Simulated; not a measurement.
According to plane-wave PAW r²SCAN, Li₃P in the hexagonal phase (P6_3/mmc; Li on 2b, Li on 4f, P on 2c) relaxes to a = 4.228 Å, c = 7.557 Å. Li on 2b has 3 nearest neighbours from 2.44 Å (trigonal planar); Li on 4f has 4 nearest neighbours from 2.53 Å (tetrahedral). Its formation energy from the elements is -0.80 eV/atom, with no fitted shifts.

It is gapped at this level: 1.10 eV (indirect). The valence maximum lies at Γ and the conduction minimum at K (2 equivalent valleys). HSE06 on the same cell gives 1.30 eV. Electrons at the band edge weigh 0.24, 0.36, 0.36 mₑ (principal values).

An equation-of-state fit gives a bulk modulus of 41.1 GPa. Bader charges are Li +0.85 to +0.86, P -2.57 e.

The workflow started from a Materials Project entry (that database holds measured and hypothetical structures alike); the Crystallography Open Database files this formula in space group No. 194, but the cells were not matched. Whether it is the stable phase at ambient conditions was not checked. The r²SCAN relaxation kept the symmetry of its start; its stability against distortions is not shown here. The references are the lowest solids computed at this level, not always the standard phases.

Potentials: the later of the program's two PAW sets.
